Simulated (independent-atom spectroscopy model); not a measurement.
# X-ray reflectivity of ZrO₂ / MgO

Calculated: specular X-ray reflectivity by Parratt recursion with Névot-Croce roughness and Henke factors; no beam divergence or background; θ is the grazing angle of incidence, not 2θ. Photon energy 6930.3 eV; layers from the top.

| layer | density (g/cm³) | thickness (nm) | roughness of its top (nm) |
| --- | --- | --- | --- |
| ZrO₂ | 5.4 | 34.2 | 0.86 |
| MgO | 3.58 | substrate | 0.1 |

| θ (°) | log₁₀ R |
| --- | --- |
| 0.08 | -0.01 |
| 0.11 | -0.02 |
| 0.14 | -0.02 |
| 0.17 | -0.02 |
| 0.2 | -0.03 |
| 0.23 | -0.04 |
| 0.26 | -0.05 |
| 0.29 | -0.06 |
| 0.32 | -0.08 |
| 0.35 | -0.13 |
| 0.38 | -0.34 |
| 0.41 | -0.91 |
| 0.44 | -0.91 |
| 0.47 | -1.44 |
| 0.5 | -1.51 |
| 0.53 | -1.44 |
| 0.56 | -1.77 |
| 0.59 | -2.18 |
| 0.62 | -1.97 |
| 0.65 | -1.95 |
| 0.68 | -2.28 |
| 0.71 | -2.69 |
| 0.74 | -2.46 |
| 0.77 | -2.36 |
| 0.8 | -2.58 |
| 0.83 | -3.08 |
| 0.86 | -3.03 |
| 0.89 | -2.77 |
| 0.92 | -2.82 |
| 0.95 | -3.22 |
| 0.98 | -3.66 |
| 1.01 | -3.27 |
| 1.04 | -3.11 |
| 1.07 | -3.29 |
| 1.1 | -3.86 |
| 1.13 | -4.00 |
| 1.16 | -3.53 |
| 1.19 | -3.46 |
| 1.22 | -3.75 |
| 1.25 | -4.55 |

The reflectivity stays below one half from 0.38° on. Away from its ends the grid shows 6 minima deeper than 0.02 in log₁₀ R, and log₁₀ R is -4.5 at 1.25°.
